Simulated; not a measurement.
Given:

ZrSiO4:
```cif
data_O8Si2Zr2
_chemical_formula_sum 'Zr2 Si2 O8'
_space_group_name_H-M_alt 'P 1'
_space_group_IT_number 1
_cell_length_a 5.55128
_cell_length_b 5.55128
_cell_length_c 5.55128
_cell_angle_alpha 106.847
_cell_angle_beta 106.847
_cell_angle_gamma 114.857
loop_
_space_group_symop_operation_xyz
  'x, y, z'
loop_
_atom_site_label
_atom_site_type_symbol
_atom_site_fract_x
_atom_site_fract_y
_atom_site_fract_z
_atom_site_occupancy
Zr1 Zr 0.00000 0.00000 0.00000 1
Zr2 Zr 0.75000 0.25000 0.50000 1
Si1 Si 0.50000 0.50000 0.00000 1
Si2 Si 0.25000 0.75000 0.50000 1
O1 O 0.13461 0.31898 0.81563 1
O2 O 0.06898 0.75335 0.68437 1
O3 O 0.50335 0.31898 0.18437 1
O4 O 0.06898 0.38461 0.31563 1
O5 O 0.61539 0.93102 0.68437 1
O6 O 0.68102 0.86539 0.18437 1
O7 O 0.24665 0.93102 0.31563 1
O8 O 0.68102 0.49665 0.81563 1
```

This is the PBEsol-relaxed structure.

### Question
All from PBEsol (plane waves, PAW), unless another level is named. Give the bulk modulus (Birch–Murnaghan fit).

### Answer
214 GPa.

### Question
And the highest zone-centre frequency (without LO–TO term)?

### Answer
994 cm⁻¹.

### Question
Predict the zero-point energy.

### Answer
86.4 meV/atom.

### Question
Give the vibrational entropy at 300 K.

### Answer
14.8 J/(K·mol of atoms).

Space group I4_1/amd. The cell was relaxed with PBEsol under the symmetry of its start. The run is not spin-polarised.

Potentials: the later of the program's two PAW sets.
